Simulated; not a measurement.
Given:

SnS:
```
SnS
1.0
   10.98754     0.00000     0.00000
    0.00000     3.95366     0.00000
    0.00000     0.00000     4.18645
S Sn
4 4
Direct
  0.85389   0.25000   0.47371
  0.14611   0.75000   0.52629
  0.64611   0.75000   0.97371
  0.35389   0.25000   0.02629
  0.11795   0.25000   0.10968
  0.88205   0.75000   0.89032
  0.38205   0.75000   0.60968
  0.61795   0.25000   0.39032
```

This is the LDA-relaxed structure. Cartesian axes are those of the cell as given.

Problem. All from plane-wave PAW LDA, unless another level is named. Estimate the formation energy from the elements (no fitted shifts).

Solution. -0.50 eV/atom.

Problem. What about the weight of the valence-edge state by species (Voronoi cells)?

Solution. S 55 %, Sn 45 %.

Problem. Give the weight of the conduction-edge state by species (Voronoi cells).

Solution. Sn 61 %, S 39 %.

Problem. Give the conduction-band minimum.

Solution. off the standard path, at k = (-0.026, 0.312, 0.000).

Space group Pnma. The cell was relaxed with LDA under the symmetry of its start; of distortions, only those at the zone centre were tested. A crystal of weakly bound layers computed without a dispersion correction: the cell and the soft elastic constants depend strongly on that. The references are the lowest solids computed at this level, not always the standard phases. Scalar-relativistic: spin–orbit coupling is off unless named, which matters more the heavier the elements.

Potentials: the later of the program's two PAW sets.
